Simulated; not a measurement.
Values for one crystal, relaxed and computed with r²SCAN (plane waves, PAW); other levels are named.

- Volume per atom: 20.44 Å³
- Electronic character: metallic (no gap)
- Density of states at the Fermi level: 0.33 states/eV per atom (mean over ±0.08 eV)
- Formation energy from the elements (no fitted shifts): -0.57 eV/atom

Task: Which compound is it?
A) YZn, CsCl type
B) LuAl3, Cu3Au type
C) FePt, L1₀ or tetragonal B2
D) GdAl2, cubic Laves (MgCu2 type)

Result: D, GdAl2, cubic Laves (MgCu2 type)

Space group Fd-3m (cubic Laves (MgCu2 type)). The workflow started from a Materials Project entry (that database holds measured and hypothetical structures alike); the Crystallography Open Database copy checked does not list it. Whether it is the stable phase at ambient conditions was not checked. Symmetry was held in the r²SCAN relaxation; its stability against distortions is not shown here. Spin order of the final state: ferromagnetic, chosen from 4 collinear starts compared on coarse meshes (ties went to the first, and starts can fall back to one state), not a proven ground state. The 4f shell is in the valence, and the state reached may lie above the lowest one. Other orbital occupations within this spin state were not tried. No Hubbard U is applied. The references are the lowest solids computed at this level, not always the standard phases. Spin–orbit coupling is left out wherever it is not named.

Potentials: the later of the program's two PAW sets.
